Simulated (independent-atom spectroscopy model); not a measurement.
## Simulated characterisation of Nb₂Bi₂PbO₉

Density 8.221 g/cm³ (from a cell in the Crystallography Open Database); formula mass 955 g/mol; mass fractions Nb 19.5 %, Bi 43.8 %, Pb 21.7 %, O 15.1 %.

**Electron-excited X-ray lines.** Simulated for a thin foil from relativistic binary-encounter-Bethe cross sections with tabulated yields, Coster-Kronig feeding and branching; no absorption or detector response. Only a fixed set of main lines is modelled (Kα, Kβ; from Sc Lℓ, Lη, Lα, Lβ1-4,6,15, Lγ1-3; from Gd Mα and Mβ, which are rough), and Siegbahn partners within 80 eV are merged at their weighted mean. Lines under 0.5 % are left out.

Conditions: 60 keV beam, spectrum up to 20 keV.

```tsv
energy (keV)	assignment	relative intensity
0.525	O Kα1,2	100.0
1.902	Nb Lℓ	1.6
2.166	Nb Lα1,2	42.4
2.257	Nb Lβ1	15.2
2.329	Nb Lβ3,4	3.4
2.347	Pb Mα1,2	31.1
2.367	Nb Lβ2,15	1.0
2.422	Bi Mα1,2	62.7
2.444	Pb Mβ	16.0
2.525	Bi Mβ	31.8
2.664	Nb Lγ2,3	0.51
9.184	Pb Lℓ	0.70
9.419	Bi Lℓ	1.4
10.450	Pb Lα2	1.4
10.551	Pb Lα1	11.9
10.731	Bi Lα2	2.6
10.839	Bi Lα1	23.3
12.307	Pb Lβ4	0.55
12.614	Pb Lβ1	4.3
12.620	Pb Lβ2,15	2.6
12.691	Bi Lβ4	1.1
12.794	Pb Lβ3	0.60
12.976	Bi Lβ2,15	5.0
13.024	Bi Lβ1	8.4
13.211	Bi Lβ3	1.1
14.765	Pb Lγ1	0.89
15.248	Bi Lγ1	1.7
16.521	Nb Kα2	4.0
16.615	Nb Kα1	7.6
18.617	Nb Kβ1,3	1.9
```

**Electron mean free paths.** Calculated: TPP-2M for λ, Dirac partial waves of free atoms for elastic scattering, and the effective attenuation length L = λ(1 − 0.738 ω), ω being the single-scattering albedo. The TPP-2M gap parameter is set to 0, which shortens the paths if the solid is an insulator. Both formulas are extrapolated above 2 keV.

TPP-2M valence count per formula unit: 78; free-electron plasmon energy 23.6 eV.

```
energy (eV)  inelastic λ (nm)  elastic (nm)  transport (nm)  albedo  attenuation length (nm)
        100             0.471         0.271           0.697   0.403                    0.331
        500              1.05         0.661            2.89   0.266                    0.842
        642              1.25         0.766            3.56   0.259                     1.01
        700              1.32         0.806            3.81   0.258                     1.07
       1400              2.22          1.20            7.64   0.225                     1.85
       1680              2.56          1.33            9.38   0.214                     2.15
       2000              2.93          1.48            11.5   0.203                     2.49
       8000              9.10          3.49            73.6   0.110                     8.36
```

**Photoelectron survey.** Simulated survey. Each area is atoms × Dirac-Hartree-Slater cross section × dipole angular factor (unpolarised light) × TPP-2M mean free path, with flat transmission and tabulated elemental binding energies, so there are no chemical shifts. The TPP-2M gap parameter is set to 0, which shortens the paths if the solid is an insulator. At this photon energy non-dipole terms are ignored and TPP-2M is extrapolated. Listed are full shells bound by more than 14 eV, with kinetic energy above 150 eV and area above 1 % of the strongest (a doublet is listed only if both partners pass the cuts on binding and kinetic energy, and then whole if its stronger partner passes 1 %); Auger lines and the 2s levels of N, O and F are left out, and shallow levels are bands in real solids.

Conditions: photon energy 9251.7 eV, 45° between source and analyser.

| binding energy (eV) | assignment | relative intensity |
| --- | --- | --- |
| 18.1 | Pb 5d5/2 | 1.5 |
| 20.7 | Pb 5d3/2 | 1.1 |
| 23.8 | Bi 5d5/2 | 3.4 |
| 26.9 | Bi 5d3/2 | 2.6 |
| 30.8 | Nb 4p3/2 | 1.2 |
| 32.6 | Nb 4p1/2 | 0.71 |
| 56.4 | Nb 4s | 1.5 |
| 83.3 | Pb 5p3/2 | 3.0 |
| 92.6 | Bi 5p3/2 | 6.4 |
| 106.4 | Pb 5p1/2 | 1.9 |
| 119.0 | Bi 5p1/2 | 4.0 |
| 136.9 | Pb 4f7/2 | 1.4 |
| 141.7 | Pb 4f5/2 | 1.2 |
| 147.0 | Pb 5s | 1.7 |
| 157.0 | Bi 4f7/2 | 3.2 |
| 159.3 | Bi 5s | 3.6 |
| 162.3 | Bi 4f5/2 | 2.7 |
| 202.3 | Nb 3d5/2 | 1.2 |
| 205.0 | Nb 3d3/2 | 0.86 |
| 360.6 | Nb 3p3/2 | 8.7 |
| 376.1 | Nb 3p1/2 | 5.0 |
| 412.2 | Pb 4d5/2 | 11.6 |
| 434.3 | Pb 4d3/2 | 8.8 |
| 440.1 | Bi 4d5/2 | 24.8 |
| 464.0 | Bi 4d3/2 | 18.8 |
| 466.6 | Nb 3s | 8.7 |
| 532.0 | O 1s | 8.2 |
| 643.5 | Pb 4p3/2 | 15.2 |
| 678.8 | Bi 4p3/2 | 31.6 |
| 761.9 | Pb 4p1/2 | 9.0 |
| 805.2 | Bi 4p1/2 | 18.6 |
| 891.8 | Pb 4s | 7.2 |
| 939.0 | Bi 4s | 14.7 |
| 2371.0 | Nb 2p3/2 | 45.8 |
| 2465.0 | Nb 2p1/2 | 25.9 |
| 2484.0 | Pb 3d5/2 | 45.2 |
| 2580.0 | Bi 3d5/2 | 95.2 |
| 2586.0 | Pb 3d3/2 | 33.7 |
| 2688.0 | Bi 3d3/2 | 71.1 |
| 2698.0 | Nb 2s | 38.7 |
| 3066.0 | Pb 3p3/2 | 48.9 |
| 3177.0 | Bi 3p3/2 | 100.0 |
| 3554.0 | Pb 3p1/2 | 26.3 |
| 3696.0 | Bi 3p1/2 | 53.0 |
| 3851.0 | Pb 3s | 17.7 |
| 3999.0 | Bi 3s | 35.3 |

**Photon attenuation.** Computed as the mass-weighted sum of elemental attenuation coefficients from the Elam tables.

```
hν (keV)  μ/ρ (cm²/g)  half-value layer (mm)  photo (%)  coherent (%)  incoherent (%)
    7.89        190.6                0.00442       97.6           2.4             0.0
   8.048        181.3                0.00465       97.5           2.5             0.0
      15        80.44                 0.0105       96.8           3.1             0.1
      20        73.05                 0.0115       97.5           2.4             0.1
      40        12.08                 0.0698       93.4           5.7             0.9
    79.1        2.072                  0.407       83.4          11.2             5.4
   140.5        1.697                  0.497       88.7           5.1             6.2
     237       0.5034                   1.67       74.8           6.7            18.5
     300       0.3123                   2.70       65.2           7.0            27.7
     356       0.2294                   3.68       57.4           6.9            35.6
```
